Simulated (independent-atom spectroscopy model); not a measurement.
**X-ray reflectivity of ZrO₂ / Nb₂O₅ / In / W / GaAs**

Simulated: specular X-ray reflectivity by Parratt recursion with Névot-Croce roughness and Henke factors; no beam divergence or background; θ is the grazing angle of incidence, not 2θ. Photon energy 6930.3 eV; layers from the top.

```tsv
layer	density (g/cm³)	thickness (nm)	roughness of its top (nm)
ZrO₂	5.07	19.5	0.8
Nb₂O₅	4.02	13.5	0.89
In	7.07	4.77	0.39
W	16.66	2.9	0.79
GaAs	5.32	substrate	0.13
```

```tsv
θ (°)	log₁₀ R
0.08	-0.01
0.11	-0.02
0.14	-0.02
0.17	-0.03
0.2	-0.03
0.23	-0.04
0.26	-0.05
0.29	-0.07
0.32	-0.09
0.35	-0.23
0.38	-0.30
0.41	-0.51
0.44	-1.34
0.47	-0.59
0.5	-0.98
0.53	-1.40
0.56	-0.86
0.59	-1.03
0.62	-1.69
0.65	-1.37
0.68	-1.31
0.71	-1.84
0.74	-2.02
0.77	-1.54
0.8	-1.62
0.83	-2.08
0.86	-1.96
0.89	-1.72
0.92	-1.87
0.95	-2.21
0.98	-2.00
1.01	-1.82
1.04	-1.94
1.07	-2.23
1.1	-2.22
1.13	-2.09
1.16	-2.21
1.19	-2.54
1.22	-2.58
1.25	-2.43
1.28	-2.52
1.31	-2.88
1.34	-3.09
1.37	-2.94
1.4	-3.03
1.43	-3.48
1.46	-3.55
1.49	-3.24
1.52	-3.28
1.55	-3.62
1.58	-3.59
1.61	-3.34
1.64	-3.36
1.67	-3.58
1.7	-3.56
1.73	-3.40
1.76	-3.42
1.79	-3.63
1.82	-3.77
1.85	-3.68
```

The reflectivity stays below one half from 0.38° on. Away from its ends the grid shows 13 minima deeper than 0.02 in log₁₀ R, and log₁₀ R is -3.7 at 1.85°.
